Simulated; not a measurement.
# How far is this ScOF from the hull?

Level of theory: DFT PBE, scalar-relativistic, plane waves, PAW. All cells share a 420 eV cutoff and Γ-centred k meshes spaced at most about 0.3 Å⁻¹ (2π included). No spin polarisation.

The zero of energy is the elements' standard structures at the same level (F₂, O₂ as molecules); no fitted shifts are applied.

All energies are static (0 K, no zero-point motion). Weakly bound directions are ill-defined at this level, which has no dispersion term (P4/nmm), and this can change margins and order among such cells.

The competitors are the elements and 3 reference phases of this chemical system (from databases or known types, among them ScF3, ScOF), relaxed at the same level; some compounds that the Crystallography Open Database lists aren't among them, so the margin is a lower bound.

The candidate was reached from: RbLiS type (P4/nmm).

Space group P4/nmm:1 (No. 129). a = 3.930 Å, b = 3.930 Å, c = 6.067 Å, α = 90.00°, β = 90.00°, γ = 90.00°
```csv
atom,site,symmetry,x,y,z
Sc,2a,-4m2,0.5000,0.5000,0.0000
O,2c,4mm,0.5000,0.0000,0.8650
F,2c,4mm,0.5000,0.0000,0.2414
```

Task: Where does it stand against these competitors?

Result: Not the lowest form: another structure of the same formula lies lower. Its formation energy is -3.001 eV/atom. The lowest competing phase at this composition is this:

| phase | space group | source | share of atoms | ΔE_f (eV/atom) |
| --- | --- | --- | --- | --- |
| ScOF | P2_1/c (No. 14) | Materials Project | 1.0000 | -3.741 |

The candidate lies 0.74 eV/atom above this phase. Its margin to the true hull is at least that. The candidate matches no cell in the subsets of the Crystallography Open Database and the Materials Project at hand. A phase this far over the hull is unlikely to be made. Shaken at random and relaxed again it fell by 0.63 eV/atom, so it probably isn't a firm minimum.
